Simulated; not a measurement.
Energy ranking of HfNb2F structures

All numbers below come from DFT PBE, scalar-relativistic, plane waves, PAW. All cells share a 420 eV cutoff and Γ-centred k meshes spaced at most about 0.3 Å⁻¹ (about 0.25 or finer for metals, 2π included). No spin polarisation.

The zero of energy is the elements' standard structures at the same level (F₂ as a molecule); no fitted shifts are applied.

All energies are static (0 K, no zero-point motion). Larger cells and other orderings weren't all tried, so the list isn't exhaustive. These runs have no spin–orbit coupling, which can matter for Hf. In P4/mmm, R-3m, P6/mmm at 19.2 Å³/atom, Cmmm, P6/mmm at 21.7 Å³/atom an odd number of electrons in the primitive cell allows no gap without spin; a larger cell or a magnetic state could open one. A magnetic state wasn't ruled out in cells without spin, among them P4/mmm, R-3m, P6/mmm at 19.2 Å³/atom, Cmmm, P6/mmm at 21.7 Å³/atom and others.

Invented guesses were relaxed alike, and ends that match in structure were merged. ΔE counts from the first row. Coordination counts Hf or Nb atoms around F (for each partner element, those within 1.25 times its shortest distance or 1.15 times the sum of covalent radii, where it is the nearest in units of that sum or under 1.3; a plus sign parts groups by distance over the sum of covalent radii). The ends were matched against large subsets of the Crystallography Open Database and the Materials Project, so a missing match doesn't prove that a structure is unreported.

| # | reached from | type and space group | atoms | Å³/atom | coordination | ΔE (meV/atom) | gap on mesh (eV) | in databases |
| --- | --- | --- | --- | --- | --- | --- | --- | --- |
| 1 | CsHF2 type (P4/mmm) | P4/mmm (No. 123) | 4 | 18.3 | F 2 | 0 | 0.00 | no match |
| 2 | NaYbSe2 type (R-3m) | R-3m (No. 166) | 4 | 16.9 | F 6 | 194 | 0.00 | no match |
| 3 | random cell | P6/mmm (No. 191) | 4 | 19.2 | F 2+6 | 693 | 0.00 | no match |
| 4 | NaLi2N type (Cmmm) | Cmmm (No. 65) | 4 | 23.1 | F 2 | 711 | 0.00 | no match |
| 5 | random cell | P6/mmm (No. 191) | 4 | 21.7 | F 2 | 818 | 0.00 | no match |
| 6 | random cell | P6/mmm (No. 191) | 8 | 37.3 | F 3 | 2052 | 0.00 | no match |

The lowest: Space group P4/mmm (No. 123), tetragonal, a = 2.853 Å, c = 8.971 Å. Around Hf lie 4 Hf at 2.85 Å and 8 Nb at 3.12 Å; around Nb lie 1 F at 2.11 Å, 4 Nb at 2.85 Å and 4 Hf at 3.12 Å; F has 2 Nb at 2.11 Å. Its energy over the elements is −0.54 eV/atom. Whether it is stable depends on the other phases of the system, which aren't compared here. An observed structure of this formula, if there is one, may be missing.

```
Hf Nb F
1.0
     2.85308    0.00000    0.00000
     0.00000    2.85308    0.00000
     0.00000    0.00000    8.97082
Hf Nb F
1 2 1
Direct
  0.50000 0.50000 0.50000
  0.00000 0.00000 0.23477
  0.00000 0.00000 0.76523
  0.00000 0.00000 0.00000
```

The second: Space group R-3m (No. 166), trigonal, a = 2.924 Å, c = 27.317 Å. Hf is surrounded by 6 Hf at 2.92 Å and 6 Nb at 3.13 Å; Nb is surrounded by 3 F at 2.56 Å, 6 Nb at 2.92 Å and 3 Hf at 3.13 Å; F has 6 Nb at 2.56 Å and 6 F at 2.92 Å. Counting Hf or Nb atoms around F, the first has F 2 and the second has F 6. Cells relaxed within their symmetry can be saddle points. Some structure types and database cells were kept out of the candidates from the start, so a known form may be missing.
